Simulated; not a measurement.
MnSe (I-4m2); stretched by 2 % along [0.0, 1.0, 0.0] at fixed volume; collinear moments without spin–orbit coupling.

```
Mn Se
1.0
     0.00000    2.96820    2.88133
     2.88133    0.00000    2.88133
     2.88133    2.96820    0.00000
Mn Se
1 1
Cartesian
  0.0000 0.0000 0.0000
  1.4407 1.4841 1.4407
```

The geometry is a structure as deposited in COD, strained as stated, held fixed and not relaxed.

Settings: PBE, 9×9×9 k mesh, Fermi–Dirac smearing of 0.05 eV. LAPW is all-electron LAPW. Site moments are integrated in spheres about the atoms. Start moments (μB): Mn1 4.2.

Iteration by iteration:

```json
{"iteration": "1", "Harris–Foulkes energy less the last (meV)": "-71.941", "density residual (eV)": "4.2e-01", "M (μB)": "4.7881", "∫|m| (μB)": "4.7882"}
{"iteration": "2", "Harris–Foulkes energy less the last (meV)": "-72.339", "density residual (eV)": "4.0e-01", "M (μB)": "4.9320", "∫|m| (μB)": "4.9321"}
{"iteration": "3", "Harris–Foulkes energy less the last (meV)": "-47.344", "density residual (eV)": "2.8e-01", "M (μB)": "4.9400", "∫|m| (μB)": "4.9401"}
{"iteration": "4", "Harris–Foulkes energy less the last (meV)": "12.226", "density residual (eV)": "2.8e-02", "M (μB)": "4.9014", "∫|m| (μB)": "4.9015"}
{"iteration": "5", "Harris–Foulkes energy less the last (meV)": "1.490", "density residual (eV)": "2.0e-02", "M (μB)": "4.9116", "∫|m| (μB)": "4.9117"}
{"iteration": "6", "Harris–Foulkes energy less the last (meV)": "3.011", "density residual (eV)": "2.1e-03", "M (μB)": "4.9007", "∫|m| (μB)": "4.9009"}
{"iteration": "7", "Harris–Foulkes energy less the last (meV)": "1.377", "density residual (eV)": "1.6e-03", "M (μB)": "4.8966", "∫|m| (μB)": "4.8967"}
{"iteration": "8", "Harris–Foulkes energy less the last (meV)": "1.160", "density residual (eV)": "8.2e-04", "M (μB)": "4.8980", "∫|m| (μB)": "4.8981"}
{"iteration": "9", "Harris–Foulkes energy less the last (meV)": "0.413", "density residual (eV)": "4.6e-04", "M (μB)": "4.8982", "∫|m| (μB)": "4.8983"}
{"iteration": "10", "Harris–Foulkes energy less the last (meV)": "0.174", "density residual (eV)": "8.4e-05", "M (μB)": "4.8999", "∫|m| (μB)": "4.9000"}
{"iteration": "11", "Harris–Foulkes energy less the last (meV)": "0.015", "density residual (eV)": "2.2e-05", "M (μB)": "4.9008", "∫|m| (μB)": "4.9009"}
{"iteration": "12", "Harris–Foulkes energy less the last (meV)": "0.002", "density residual (eV)": "4.3e-06", "M (μB)": "4.9011", "∫|m| (μB)": "4.9012"}
{"iteration": "13", "Harris–Foulkes energy less the last (meV)": "0.000", "density residual (eV)": "4.6e-07", "M (μB)": "4.9013", "∫|m| (μB)": "4.9014"}
{"iteration": "14", "Harris–Foulkes energy less the last (meV)": "0.000", "density residual (eV)": "4.1e-08", "M (μB)": "4.9013", "∫|m| (μB)": "4.9014"}
{"iteration": "15", "Harris–Foulkes energy less the last (meV)": "0.000", "density residual (eV)": "1.4e-09", "M (μB)": "4.9012", "∫|m| (μB)": "4.9013"}
{"iteration": "16", "Harris–Foulkes energy less the last (meV)": "0.000", "density residual (eV)": "3.4e-10", "M (μB)": "4.9012", "∫|m| (μB)": "4.9013"}
```

Site moments (μB): Mn1 4.36, Se2 0.11. Cell moment 4.90 μB.

The runs typed with the search for lower states off end where their start leads. These are results for the start and cell typed. The real compound can order otherwise, in a larger cell, or not at all, since semilocal functionals at zero temperature often overstate magnetism.

Cost: the run behind this (2 atoms in its input) took 47 s (wall time) on 4 threads of Arm Neoverse V2, with a peak memory of 0.92 GiB. The command was `dft run input.yaml --threads 4 --pin off --max-ram 7168MiB --backend cpu --events-out ev --progress --plain --runs-dir out`. The host was shared, so the time is rough. The program was a development build.
